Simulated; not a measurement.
**Energy ranking of SnF4 structures**

These are results of DFT PBE, scalar-relativistic, plane waves, PAW, not measurements. Settings: cutoff 420 eV, Γ-centred meshes spaced at most about 0.3 Å⁻¹, and about 0.25 Å⁻¹ or finer for metals (2π included), Gaussian smearing. No spin polarisation.

The zero of energy is the elements' standard structures at the same level (F₂ as a molecule); no fitted shifts are applied. The references include grey tin.

All energies are static (0 K, no zero-point motion). The comparison covers the computed candidates alone. No dispersion correction is applied, so the spacing and binding between layers, chains or molecules are poorly described (I4/mmm, C2/c at 20.7 Å³/atom, C2/c at 16.9 Å³/atom, Pbam, Cmmm and others), and this can change margins and order among such cells. Kohn–Sham gaps at this level usually fall short of measured ones. The zero gap of Im-3m, Pm-3m may come from the functional, which often closes small gaps.

Invented guesses and database cells were relaxed alike, and ends that match in structure were merged. ΔE counts from the first row. Coordination counts F atoms around Sn (those within 1.25 times the shortest such distance or 1.15 times the sum of covalent radii, 1.27 where that leaves under three; a plus sign parts nearer from farther groups; the shortest distance is added where it exceeds 1.18 times the sum of covalent radii). The ends were matched against large subsets of the Crystallography Open Database and the Materials Project, so a missing match doesn't prove that a structure is unreported.

```csv
#,reached from,type and space group,atoms,Å³/atom,coordination,ΔE (meV/atom),gap on mesh (eV),in databases,checks
1,a cell as deposited in COD,I4/mmm (No. 139),5,15.2,Sn 2+4,0,3.25,COD,no imaginary mode at Γ (other wave vectors untested)
2,a Materials Project cell,C2/c (No. 15),10,20.7,Sn 2+4,7,3.83,Materials Project,-
3,a Materials Project cell (its symmetry changed),C2/c (No. 15),10,16.9,Sn 2+4,32,3.81,"Materials Project, symmetry changed",-
4,VF4 type (Pbam),Pbam (No. 55),10,16.3,Sn 2+4,45,3.85,no match,-
5,OsCl4 type (Cmmm),Cmmm (No. 65),5,16.5,Sn 2+4,45,3.82,no match,-
6,Sn4Pt type (Ccce),Ccce (No. 68),10,14.3,Sn 4+4,82,3.23,no match,-
7,SiF4 type (I-43m),I-43m (No. 217),5,16.6,Sn 4,120,3.34,no match,-
8,random cell,Im-3m (No. 229),5,11.9,Sn 8,254,0.00,no match,-
9,random cell with space group P4,P4/m (No. 83),5,19.4,Sn 8,366,2.66,no match,-
10,random cell,Pm-3m (No. 221),5,13.5,Sn 6,476,0.00,no match,-
11,random cell,P3m1 (No. 156),5,14.1,Sn 1+6,582,0.44,no match,-
12,random cell,P-6m2 (No. 187),5,19.0,Sn 6 from 2.4 Å,1178,0.00,no match,-
```

The lowest: Space group I4/mmm (No. 139), tetragonal, a = 4.161 Å, c = 8.762 Å. Around Sn lie 2 F at 1.90 Å and 4 F at 2.08 Å; F on a site of symmetry 4mm has 1 Sn at 1.90 Å; around F on a site of symmetry mmm lie 2 Sn at 2.08 Å. Its energy over the elements is −2.354 eV/atom. It is a structure that the Crystallography Open Database (COD) lists.

Space group I4/mmm (No. 139). a = 4.161 Å, b = 4.161 Å, c = 8.762 Å, α = 90.00°, β = 90.00°, γ = 90.00°
```csv
atom,site,symmetry,x,y,z
Sn,2a,4/mmm,0.0000,0.0000,0.0000
F,4e,4mm,0.0000,0.0000,0.2167
F,4c,mmm.,0.0000,0.5000,0.0000
```

The second: Space group C2/c (No. 15), monoclinic, a = 14.030 Å, b = 5.271 Å, c = 5.926 Å, β = 109.4°. Sn is surrounded by 2 F at 1.89 Å and 4 F at 2.09 Å; F on its first site has 2 Sn at 2.09 Å; around F on its second site lies 1 Sn at 1.89 Å. Counting F atoms around Sn, the first and the second both have Sn 2+4. Shaken at random and relaxed again, row 1 came back. Cells without such a test can be saddle points. Some candidate types were left out of the draw beforehand, so a known form may be missing.
